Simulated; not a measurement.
Relaxed ZrN (rock salt):

```
CELL_PARAMETERS angstrom
      0.00000     2.29309     2.29309
      2.29309     0.00000     2.29309
      2.29309     2.29309     0.00000
ATOMIC_POSITIONS crystal
  N  0.00000 0.00000 0.00000
  Zr 0.50000 0.50000 0.50000
```

Scan: atom 2 (Zr, nearest neighbour N at 2.293 Å; its periodic images, 3.2 Å or more away, move with it) is displaced along Cartesian [110], direction (0.707, 0.707, 0.000) in Cartesian axes, by s. The other atoms stay.

Method: r2SCAN (plane waves to 500 eV, PAW, scalar-relativistic). k mesh 14×14×14 (Γ-centred), Fermi-Dirac smearing 0.05 eV. With partly filled bands, energies and forces of such displacements shift with the k mesh and the smearing. F∥ is the force on the atom along that direction. ZrN is run without spin polarisation. ZrN was relaxed with its symmetry unable to fall.

```tsv
s (Å)	F∥ (eV/Å)
-0.460	4.291
-0.368	3.807
-0.276	2.854
-0.184	1.893
-0.092	0.960
0.000	0.000
0.092	-0.960
0.184	-1.893
0.276	-2.854
0.368	-3.807
0.460	-4.291
```

Task: What is the force constant k = d²E/ds² of this move at s = 0?

Result: 10.5 eV/Å². The forces along the line at the two nearest points give (0.960 − (-0.960)) / (2·0.092) = 10.43 eV/Å²; the next pair corrects for the finite step.

Task: With two atoms in the cell this is the zone-centre optical mode. What wavenumber follows?

Result: 485 cm⁻¹. Reduced mass μ = 12.14 u; ν̃ = 521.5·√(k/μ) with k = 10.49 eV/Å².

(For displaced atoms, the force is minus the slope of the energy, and its curvature is a force constant, which sets phonon frequencies.)
